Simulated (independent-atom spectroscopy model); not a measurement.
X-ray reflectivity of HfN / PbS / SiO₂

Model calculation of the specular X-ray reflectivity by Parratt recursion with Névot-Croce roughness and Henke factors; no beam divergence or background; θ is the grazing angle of incidence, not 2θ. Photon energy 8047.8 eV; layers from the top.

```csv
layer,density (g/cm³),thickness (nm),roughness of its top (nm)
HfN,12.96,8.97,0.18
PbS,6.86,2.28,0.13
SiO₂,2.2,substrate,0.19
```

(θ (°), log₁₀ R): (0.100, -0.01), (0.150, -0.02), (0.200, -0.03), (0.250, -0.05), (0.300, -0.07), (0.350, -0.10), (0.400, -0.16), (0.450, -0.27), (0.500, -0.50), (0.550, -0.92), (0.600, -1.60), (0.650, -2.07), (0.700, -1.83), (0.750, -1.74), (0.800, -1.80), (0.850, -1.96), (0.900, -2.18), (0.950, -2.41), (1.000, -2.60), (1.050, -2.72), (1.100, -2.84), (1.150, -2.93), (1.200, -2.95), (1.250, -2.90), (1.300, -2.83), (1.350, -2.82), (1.400, -2.88), (1.450, -3.05), (1.500, -3.35), (1.550, -3.86), (1.600, -4.11), (1.650, -3.64), (1.700, -3.33), (1.750, -3.20), (1.800, -3.19), (1.850, -3.29), (1.900, -3.52), (1.950, -3.97), (2.000, -4.87), (2.050, -4.55), (2.100, -3.95), (2.150, -3.69), (2.200, -3.61), (2.250, -3.64), (2.300, -3.79), (2.350, -4.06), (2.400, -4.52), (2.450, -5.04), (2.500, -4.74), (2.550, -4.38), (2.600, -4.21), (2.650, -4.17), (2.700, -4.22), (2.750, -4.33), (2.800, -4.49), (2.850, -4.65), (2.900, -4.77), (2.950, -4.85), (3.000, -4.92), (3.050, -4.96)

The reflectivity stays below one half from 0.5° on. Away from its ends the grid shows 5 minima deeper than 0.02 in log₁₀ R, and log₁₀ R is -5.0 at 3.05°.
